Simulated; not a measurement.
# How far is this Ge₃W₂ from the hull?

These are results of DFT PBE, scalar-relativistic, plane waves, PAW, not measurements. All cells share a 420 eV cutoff and Γ-centred k meshes spaced at most about 0.3 Å⁻¹ (about 0.25 or finer for metals, 2π included). No spin polarisation.

Energies over the elements count from the elements' standard structures at the same level, with no fitted energy shifts.

All energies are static (0 K, no zero-point motion). Spin–orbit coupling, which can matter for W, is left out.

The competitors are the elements and 2 reference phases of this chemical system (from databases or known types: Ge2W, Ge3W5), relaxed at the same level; other known phases may be missing.

The candidate was reached from: Zr3Cd2 type (Pmmm), changed on relaxing.

```
Ge W
1.0
     5.18937    0.00000    0.00000
     0.00000    5.18937    0.00000
     0.00000    0.00000    4.77490
Ge W
3 2
Direct
  0.00000 0.50000 0.00000
  0.50000 0.00000 0.00000
  0.00000 0.00000 0.00000
  0.50000 0.50000 0.50000
  0.50000 0.50000 0.00000
```

Q: Where does it stand against these competitors?

A: Not stable. Its formation energy is 1.623 eV/atom. The lowest competing mixture at this composition is this:

| phase | space group | source | share of atoms | ΔE_f (eV/atom) |
| --- | --- | --- | --- | --- |
| Ge | - | element | 0.6000 | -0.0032 |
| W | - | element | 0.4000 | 0.000 |

The lowest database cell of Ge (-0.0032) lies slightly below the reference, hence the non-zero entry.

The mixture lies at -0.002 eV/atom, and the candidate lies 1.62 eV/atom above it (1.63 eV/atom from unrounded values). The candidate matches no cell in the subsets of the Crystallography Open Database and the Materials Project at hand. The margin is far too high for a likely synthesis. It holds Ge–Ge nets (shortest 2.59 Å).
